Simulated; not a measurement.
Input:

Input:
```yaml
crystal:
  lattice:
    - [4.0929885898, 0.0, 0.0]
    - [0.0, 4.0929885898, 0.0]
    - [0.0, 0.0, 9.066311889]
  atoms:
    - { symbol: Ba, position: [0.0, 0.5, 0.8209056385] }
    - { symbol: Ba, position: [0.5, 0.0, 0.1790943615] }
    - { symbol: Cu, position: [0.5, 0.5, 0.5] }
    - { symbol: Cu, position: [0.0, 0.0, 0.5] }
    - { symbol: S, position: [0.0, 0.5, 0.3567161412] }
    - { symbol: S, position: [0.5, 0.0, 0.6432838588] }
    - { symbol: F, position: [0.5, 0.5, 0.0] }
    - { symbol: F, position: [0.0, 0.0, 0.0] }
kpoints:
  mp_grid: { grid: [7, 7, 3] }
hamiltonian:
  xc: r2scan
  pseudopotentials: { kind: paw }
scf:
  occupations: { method: gaussian, width: 0.01 }
relax:
  f_tol: 0.01
  max_steps: 60
  cell: { stress_tol: 0.015 }
output: { eigenvalues: true }
```

Output (shortened):

```
Pseudopotential: Ba, paw, valence charge 10
Pseudopotential: Cu, paw, valence charge 19
Pseudopotential: S, paw, valence charge 6
Pseudopotential: F, paw, valence charge 7
Functional definition: r2SCAN
Crystal: 8 atoms, lattice volume = 151.884 Å³
Basis set: ecut = 500 eV, 3889 PW (Γ), exchange–correlation on 120×120×288 points (64 copies of the dense FFT grid, shifted against one another)
Bands: 51, of which v1, the nominal top of the filled ones, is band 42 counted from 1 (41 counted from 0)
Symmetry: 16 space group operations
Space group: P4/nmm (ITA 129), of the structure as read, at distance tolerance 5.3e-5 Å
k-points: 20 of 147
SCF iter   1: F=—  HF=-28634.920882 eV  |F-HF|=—  |Δ(HF+E_count)|=         —  Δρ=2.24e-2  dr2=5.09e-1  dr2_τ=8.01e-2  ethr=1.77e-3  ⟨swp⟩=8.1  Hψ=4464  notcnv=0
preconditioner: auto → Resta (q_TF=auto, 2.472 Å⁻¹)
SCF iter   2: F=—  HF=-28635.070726 eV  |F-HF|=—  |Δ(HF+E_count)|=   1.50e-1  Δρ=1.52e-2  dr2=2.25e-1  dr2_τ=4.75e-3  ethr=6.06e-4  ⟨swp⟩=3.0  Hψ=2231  notcnv=0  defer=62
SCF iter   3: F=—  HF=-28635.006100 eV  |F-HF|=—  |Δ(HF+E_count)|=   6.46e-2  Δρ=5.37e-3  dr2=3.36e-2  dr2_τ=6.82e-4  ethr=2.68e-4  ⟨swp⟩=2.5  Hψ=1909  notcnv=0  defer=62
SCF iter   4: F=—  HF=-28634.999295 eV  |F-HF|=—  |Δ(HF+E_count)|=   6.80e-3  Δρ=9.78e-4  dr2=2.23e-3  dr2_τ=1.51e-4  ethr=4.01e-5  ⟨swp⟩=2.9  Hψ=1538  notcnv=0  defer=62
SCF iter   5: F=—  HF=-28634.999200 eV  |F-HF|=—  |Δ(HF+E_count)|=   9.53e-5  Δρ=6.41e-4  dr2=6.40e-4  dr2_τ=2.06e-5  ethr=2.65e-6  ⟨swp⟩=2.7  Hψ=1866  notcnv=0  defer=62
SCF iter   6: F=—  HF=-28634.999186 eV  |F-HF|=—  |Δ(HF+E_count)|=   1.40e-5  Δρ=1.31e-4  dr2=3.30e-5  dr2_τ=7.18e-7  ethr=7.62e-7  ⟨swp⟩=2.1  Hψ=1736  notcnv=0  defer=62
SCF iter   7: F=—  HF=-28634.999210 eV  |F-HF|=—  |Δ(HF+E_count)|=   2.44e-5  Δρ=6.32e-5  dr2=5.51e-6  dr2_τ=1.01e-7  ethr=3.93e-8  ⟨swp⟩=2.1  Hψ=1471  notcnv=0  defer=62
SCF iter   8: F=—  HF=-28634.999211 eV  |F-HF|=—  |Δ(HF+E_count)|=   4.30e-7  Δρ=1.11e-5  dr2=4.36e-7  dr2_τ=1.45e-8  ethr=6.56e-9  ⟨swp⟩=2.0  Hψ=1364  notcnv=0  defer=62
SCF iter   9: F=-28634.999211 eV  HF=-28634.999211 eV  |F-HF|=5.89e-9  |Δ(HF+E_count)|=   1.17e-8  Δρ=5.96e-6  dr2=3.84e-8  dr2_τ=8.23e-10  ethr=1.19e-10  ⟨swp⟩=11.2  Hψ=5291  notcnv=0
SCF 1 converged in 9 iterations: F = -28634.999211 eV  dr2 = 3.84e-8
relax step   1: F+E_penalty+E_count = -28634.99921083 eV  Δ(F+E_penalty+E_count) = +0.000e0 eV  max|allowed force component| = 2.733e-3 eV/Å  Δτ_max = 0.0000 Å  P = +0.002 GPa  Ω = 151.884 Å³  (9 SCF iters, dr2 threshold 1.00e-7 eV, accepted)
Crystal: 8 atoms, lattice volume = 152.046 Å³
iter 1 solved again at ethr=1.74e-7 eV; its pass at ethr=3.10e-3 eV (dr2=1.46e-4 eV) is discarded
SCF iter   1: F=—  HF=-28634.998906 eV  |F-HF|=—  |Δ(HF+E_count)|=         —  Δρ=2.22e-4  dr2=1.51e-4  dr2_τ=1.37e-4  ethr=1.74e-7  ⟨swp⟩=3.0  Hψ=4701  notcnv=0
preconditioner: auto → Resta (q_TF=auto, 2.471 Å⁻¹)
SCF iter   2: F=—  HF=-28634.999089 eV  |F-HF|=—  |Δ(HF+E_count)|=   1.83e-4  Δρ=1.15e-4  dr2=3.87e-5  dr2_τ=1.02e-6  ethr=1.74e-7  ⟨swp⟩=2.0  Hψ=1865  notcnv=0
SCF iter   3: F=—  HF=-28634.999084 eV  |F-HF|=—  |Δ(HF+E_count)|=   4.64e-6  Δρ=1.41e-4  dr2=2.49e-5  dr2_τ=2.66e-7  ethr=4.61e-8  ⟨swp⟩=2.0  Hψ=1648  notcnv=0
SCF iter   4: F=—  HF=-28634.999062 eV  |F-HF|=—  |Δ(HF+E_count)|=   2.21e-5  Δρ=3.88e-5  dr2=4.18e-6  dr2_τ=1.09e-7  ethr=2.97e-8  ⟨swp⟩=2.0  Hψ=1295  notcnv=0
SCF iter   5: F=—  HF=-28634.999070 eV  |F-HF|=—  |Δ(HF+E_count)|=   7.41e-6  Δρ=1.57e-5  dr2=5.54e-7  dr2_τ=1.50e-8  ethr=4.98e-9  ⟨swp⟩=2.0  Hψ=1602  notcnv=0
SCF iter   6: F=—  HF=-28634.999069 eV  |F-HF|=—  |Δ(HF+E_count)|=   6.50e-8  Δρ=4.06e-6  dr2=2.19e-8  dr2_τ=1.52e-9  ethr=6.59e-10  ⟨swp⟩=2.0  Hψ=1671  notcnv=0
SCF iter   7: F=—  HF=-28634.999070 eV  |F-HF|=—  |Δ(HF+E_count)|=   1.70e-8  Δρ=2.30e-6  dr2=6.44e-9  dr2_τ=1.77e-10  ethr=2.61e-11  ⟨swp⟩=2.0  Hψ=1816  notcnv=0
SCF iter   8: F=-28634.999070 eV  HF=-28634.999070 eV  |F-HF|=1.09e-11  |Δ(HF+E_count)|=  6.95e-10  Δρ=2.99e-7  dr2=1.42e-10  dr2_τ=2.16e-11  ethr=1.21e-12  ⟨swp⟩=3.9  Hψ=4174  notcnv=0
the search or the solves at the SCF's close seem to have found levels that the self-consistency loop had missed (the run counts 1) …
SCF 2 converged in 8 iterations: F = -28634.999070 eV  dr2 = 1.42e-10
relax step   2: F+E_penalty+E_count = -28634.99906950 eV  Δ(F+E_penalty+E_count) = +1.413e-4 eV  max|allowed force component| = 2.515e-2 eV/Å  Δτ_max = 0.0025 Å  P = -0.039 GPa  Ω = 152.046 Å³  energy of the carried Pulay correction = -5.841e-5 eV  (8 SCF …
Crystal: 8 atoms, lattice volume = 151.907 Å³
iter 1 solved again at ethr=1.29e-7 eV; its pass at ethr=3.10e-3 eV (dr2=1.08e-4 eV) is discarded
SCF iter   1: F=—  HF=-28634.999096 eV  |F-HF|=—  |Δ(HF+E_count)|=         —  Δρ=1.92e-4  dr2=1.11e-4  dr2_τ=9.51e-5  ethr=1.29e-7  ⟨swp⟩=2.9  Hψ=4681  notcnv=0
preconditioner: auto → Resta (q_TF=auto, 2.472 Å⁻¹)
SCF iter   2: F=—  HF=-28634.999214 eV  |F-HF|=—  |Δ(HF+E_count)|=   1.18e-4  Δρ=9.95e-5  dr2=2.90e-5  dr2_τ=7.52e-7  ethr=1.29e-7  ⟨swp⟩=2.0  Hψ=1847  notcnv=0
SCF iter   3: F=—  HF=-28634.999213 eV  |F-HF|=—  |Δ(HF+E_count)|=   1.64e-6  Δρ=1.24e-4  dr2=1.92e-5  dr2_τ=1.97e-7  ethr=3.46e-8  ⟨swp⟩=2.0  Hψ=1648  notcnv=0
SCF iter   4: F=—  HF=-28634.999210 eV  |F-HF|=—  |Δ(HF+E_count)|=   2.35e-6  Δρ=3.16e-5  dr2=2.99e-6  dr2_τ=8.19e-8  ethr=2.29e-8  ⟨swp⟩=2.0  Hψ=1295  notcnv=0
SCF iter   5: F=—  HF=-28634.999207 eV  |F-HF|=—  |Δ(HF+E_count)|=   3.14e-6  Δρ=1.36e-5  dr2=4.07e-7  dr2_τ=1.09e-8  ethr=3.56e-9  ⟨swp⟩=2.1  Hψ=1630  notcnv=0
SCF iter   6: F=—  HF=-28634.999207 eV  |F-HF|=—  |Δ(HF+E_count)|=   5.02e-8  Δρ=3.33e-6  dr2=1.49e-8  dr2_τ=9.67e-10  ethr=4.84e-10  ⟨swp⟩=2.0  Hψ=1681  notcnv=0
SCF iter   7: F=—  HF=-28634.999207 eV  |F-HF|=—  |Δ(HF+E_count)|=   1.30e-8  Δρ=2.13e-6  dr2=5.28e-9  dr2_τ=1.13e-10  ethr=1.77e-11  ⟨swp⟩=2.0  Hψ=1801  notcnv=0
SCF iter   8: F=—  HF=-28634.999207 eV  |F-HF|=—  |Δ(HF+E_count)|=  1.96e-10  Δρ=2.86e-7  dr2=1.20e-10  dr2_τ=1.83e-11  ethr=6.28e-12  ⟨swp⟩=2.2  Hψ=1547  notcnv=0
SCF iter  10: F=-28634.999207 eV  HF=-28634.999207 eV  |F-HF|=3.64e-12  |Δ(HF+E_count)|=  7.28e-12  Δρ=4.33e-8  dr2=2.67e-12  dr2_τ=1.34e-13  ethr=1.00e-12  ⟨swp⟩=4.7  Hψ=4686  notcnv=0
SCF 3 converged in 10 iterations: F = -28634.999207 eV  dr2 = 2.67e-12
relax step   3: F+E_penalty+E_count = -28634.99920700 eV  Δ(F+E_penalty+E_count) = +3.827e-6 eV  max|allowed force component| = 1.955e-3 eV/Å  Δτ_max = 0.0004 Å  P = -0.003 GPa  Ω = 151.907 Å³  energy of the carried Pulay correction = -8.169e-6 eV  (10 SCF iters, accepted)
Crystal: 8 atoms, lattice volume = 151.907 Å³
iter 1 solved again at ethr=1.67e-6 eV; its pass at ethr=3.10e-3 eV (dr2=1.41e-3 eV) is discarded
SCF iter   1: F=—  HF=-28634.999208 eV  |F-HF|=—  |Δ(HF+E_count)|=         —  Δρ=3.13e-6  dr2=1.17e-8  dr2_τ=1.39e-9  ethr=1.67e-6  ⟨swp⟩=3.2  Hψ=6890  notcnv=0
preconditioner: auto → Resta (q_TF=auto, 2.472 Å⁻¹)
SCF iter   2: F=—  HF=-28634.999215 eV  |F-HF|=—  |Δ(HF+E_count)|=   6.76e-6  Δρ=2.77e-6  dr2=7.33e-9  dr2_τ=1.49e-9  ethr=1.40e-11  ⟨swp⟩=4.0  Hψ=3259  notcnv=0
SCF iter   3: F=—  HF=-28634.999215 eV  |F-HF|=—  |Δ(HF+E_count)|=  9.28e-10  Δρ=1.36e-6  dr2=1.80e-9  dr2_τ=3.75e-10  ethr=8.73e-12  ⟨swp⟩=2.0  Hψ=1180  notcnv=0
SCF iter   4: F=—  HF=-28634.999215 eV  |F-HF|=—  |Δ(HF+E_count)|=   1.27e-9  Δρ=7.42e-7  dr2=5.68e-10  dr2_τ=8.50e-11  ethr=2.15e-12  ⟨swp⟩=2.0  Hψ=1173  notcnv=0
SCF iter   5: F=—  HF=-28634.999215 eV  |F-HF|=—  |Δ(HF+E_count)|=  1.96e-10  Δρ=4.00e-7  dr2=1.81e-10  dr2_τ=3.64e-11  ethr=1.00e-12  ⟨swp⟩=2.2  Hψ=1416  notcnv=0
SCF iter   6: F=—  HF=-28634.999215 eV  |F-HF|=—  |Δ(HF+E_count)|=  2.33e-10  Δρ=1.42e-7  dr2=3.04e-11  dr2_τ=1.83e-12  ethr=1.00e-12  ⟨swp⟩=1.0  Hψ=1020  notcnv=0
SCF iter   7: F=—  HF=-28634.999215 eV  |F-HF|=—  |Δ(HF+E_count)|=  1.82e-11  Δρ=7.05e-8  dr2=9.07e-12  dr2_τ=4.89e-13  ethr=1.00e-12  ⟨swp⟩=1.0  Hψ=1020  notcnv=0
SCF iter   8: F=-28634.999215 eV  HF=-28634.999215 eV  |F-HF|=7.28e-12  |Δ(HF+E_count)|=  1.09e-11  Δρ=4.03e-8  dr2=2.60e-12  dr2_τ=1.55e-13  ethr=1.00e-12  ⟨swp⟩=5.0  Hψ=4304  notcnv=0
SCF 4 converged in 8 iterations: F = -28634.999215 eV  dr2 = 2.60e-12
relax step   4: F+E_penalty+E_count = -28634.99921476 eV  Δ(F+E_penalty+E_count) = -7.758e-6 eV  max|allowed force component| = 1.955e-3 eV/Å  Δτ_max = 0.0000 Å  P = -0.003 GPa  Ω = 151.907 Å³  stress off target by 9.45e-3 GPa  SCF on the basis re-selected at …
basis re-selected at this cell: Δ(F+E_penalty+E_count) = -7.758e-6 eV, ΔP = +0.000 GPa vs the last step
the relaxation is at rest under the 16 symmetry operations that the run kept from its start: a minimum is not shown …
SCF converged after 8 iterations
Free energy (F): -28634.999215 eV
Harris-Foulkes:  -28634.999215 eV  (|F-HF|=7.28e-12)
Internal energy: -28634.999215 eV  (E = F + TS)
E sigma→0 (E₀):  -28634.999215 eV
Fermi energy:    10.647053 eV
--- Per-component energies (eV) ---
  E_band       = -1071.530691
  E_kinetic    = 1573.441117
  E_local      = -15360.430023  (includes V_loc(G=0)·N_el)
  E_nonlocal   = 1127.538398
  E_hartree    = 6868.852417
  E_xc         = -825.734834
  E_vxc        = -967.105599  (∫ρ·V_xc dr)
  E_paw        = -15505.076259  (= ΣΔE_a)
  E_vpaw       = -1240.054753  (= ΣTr[D̂ρ^β])
  E_aug_tail   = 0.002288  (compensation charges beyond the density's cutoff)
  E_vtau       = 57.373003  (kinetic-family band-sum trace: ∫τ·v_τ [+ j·A + Jᵃ·Aᵃ] dr)
  E_ewald      = -6512.848620
  E_core_change = -0.743701  (= ΣΔE_core)
  E_smearing   =  0.000000  (= −TS)
  E_closure    = 0.000000  (closes the sum)
  Σ components = -28634.999215   (vs F -28634.999215, Δ=0.00e0)
  [band-id]    e_kinetic+e_local+e_nonlocal+2·e_hartree+e_vxc+e_vpaw+e_augmentation_tail+e_vtau = -1071.530735   (vs E_band -1071.530691, Δ=-4.41e-5)
--- Forces (eV/Å), atoms counted from 1 ---
  atom   1  Ba     0.00000000     0.00000000    -0.00195542
  atom   2  Ba     0.00000000     0.00000000     0.00195542
  atom   3  Cu     0.00000000     0.00000000     0.00000000
  atom   4  Cu     0.00000000     0.00000000     0.00000000
  atom   5  S      0.00000000     0.00000000     0.00011570
  atom   6  S      0.00000000     0.00000000    -0.00011570
  atom   7  F      0.00000000     0.00000000     0.00000000
  atom   8  F      0.00000000     0.00000000     0.00000000
  max |Σ_I F_I| component: 2.77e-17 eV/Å
--- Stress (GPa, compression-positive) ---
       -0.009407       0.000000       0.000000
        0.000000      -0.009407       0.000000
        0.000000       0.000000       0.009452
  P = ⅓ Tr σ = -0.0031 GPa (-0.031 kbar)
--- Band table (eV; the first three rows and the last of 20) ---
  k-point 0: bands = ["-105.6954", "-105.6940", "-61.5867", "-61.5846", "-61.5449", "-61.5449", "-61.5334", "-61.5334", "-18.6441", "-18.3655", "-15.3983", "-15.3315", "-4.6308", "-4.0052", "-3.2437", "-3.2437", "-3.0212", "-3.0212", "-2.7264", "-2.5853", …
  k-point 1: bands = ["-105.6954", "-105.6940", "-61.5867", "-61.5846", "-61.5449", "-61.5449", "-61.5334", "-61.5334", "-18.6437", "-18.3659", "-15.3981", "-15.3315", "-4.6605", "-3.9510", "-3.2433", "-3.2433", "-3.0217", "-3.0217", "-2.7764", "-2.5607", …
  k-point 2: bands = ["-105.6953", "-105.6941", "-61.5866", "-61.5847", "-61.5444", "-61.5444", "-61.5340", "-61.5339", "-18.6127", "-18.3591", "-15.4115", "-15.3548", "-4.6040", "-4.0707", "-3.2408", "-3.2180", "-3.0493", "-3.0163", "-2.7351", "-2.6506", …
  k-point 19: bands = ["-105.6947", "-105.6946", "-61.5857", "-61.5856", "-61.5460", "-61.5455", "-61.5330", "-61.5324", "-18.3123", "-18.2969", "-15.5587", "-15.5575", "-3.8950", "-3.7072", "-3.6310", "-3.3981", "-3.3576", "-3.2934", "-3.2497", "-3.0680", …
--- Relaxed structure (3 steps of the walk, 2 accepted, 1 SCFs on fresh bases) ---
  F+E_penalty+E_count = -28634.99921476 eV   max|allowed force component| = 1.955e-3 eV/Å   (the final SCF, on the basis selected at the relaxed cell)
  cell:  # Å, volume = 151.9066 Å³
    - [4.092865943219552, 0.0, 0.0]
    - [0.0, 4.092865943219552, 0.0]
    - [0.0, 0.0, 9.068210323598366]
  atoms:
    - { symbol: Ba, position: [0.0, 0.5, 0.8209454310921416] }
    - { symbol: Ba, position: [0.5, 0.0, 0.17905456890785834] }
    - { symbol: Cu, position: [0.5, 0.5, 0.5] }
    - { symbol: Cu, position: [0.0, 0.0, 0.5] }
    - { symbol: S, position: [0.0, 0.5, 0.3567494476517123] }
    - { symbol: S, position: [0.5, 0.0, 0.6432505523482878] }
    - { symbol: F, position: [0.5, 0.5, 0.0] }
    - { symbol: F, position: [0.0, 0.0, 0.0] }
```

Cost: about 90 core-seconds (a rough figure) on shared cores.

The first step of the workflow began from a Materials Project structure, measured or hypothetical; the Crystallography Open Database copy checked does not list it. Its standing as an ambient phase is unchecked. The r²SCAN relaxation kept the symmetry of its start; whether a distortion lowers the energy is not shown. The run is not spin-polarised. No Hubbard U is applied. Spin–orbit coupling is left out wherever it is not named.

Potentials: the later of the program's two PAW sets.

The program is a plane-wave DFT code.
